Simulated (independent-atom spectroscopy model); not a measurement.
## La₃PbI₃: electron backscattering and penetration

Material: La₃PbI₃, density 6.02 g/cm³ (from a DFT-relaxed cell). Monte Carlo simulation with 6000 electron tracks, free-atom Dirac elastic cross sections and the Joy-Luo stopping power; no straggling, secondaries or channelling.

Beam tilt 60° from the normal.

```
beam (keV)  backscatter coefficient  mean exit energy / beam energy  depth holding 99 % of tracks (nm)  median deposition depth (nm)  radius holding 90 % of exits (nm)
         2                     0.56                            0.75                                 51                            11                                 29
        25                     0.62                            0.83                               2100                           560                               1200
        50                     0.62                            0.84                               6600                          1800                               3500
```

Run: 2.2 s of CPU time on 1 thread of Intel(R) Xeon(R) Processor @ 2.60GHz (shared host), peak memory 0.87 GiB.
